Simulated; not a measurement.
Consider the following.

SrTe:
```xyz
2
Lattice="0.0000 3.3529 3.3529 3.3529 0.0000 3.3529 3.3529 3.3529 0.0000" Properties=species:S:1:pos:R:3 pbc="T T T"
Sr     0.0000     0.0000     0.0000
Te     3.3529     3.3529     3.3529
```

This is the r²SCAN-relaxed structure.

Problem. All from r²SCAN in a plane-wave PAW code, unless another level is named. Estimate the hole effective mass with spin–orbit coupling, band 2 of 2 at the edge.

Solution. 0.21 along [100], 0.23 along [110], 0.24 along [111] (mₑ).

Problem. Give the formation energy from the elements (no fitted shifts).

Solution. -2045 meV/atom.

Problem. What about the weight of the conduction-edge state by species (Voronoi cells)?

Solution. Sr 61 %, Te 39 %.

Problem. Give the valence-band maximum.

Solution. at Γ.

Problem. And the weight of the valence-edge state by species (Voronoi cells)?

Solution. Te 91 %, Sr 9 %.

Space group Fm-3m (rock salt). The cell was relaxed with r²SCAN under the symmetry of its start. The references are the lowest solids computed at this level, not always the standard phases. Scalar-relativistic: spin–orbit coupling is off unless named, which matters more the heavier the elements.

Potentials: the later of the program's two PAW sets.

Edges and masses are those of Kohn–Sham bands, whose gap is no quasiparticle gap.
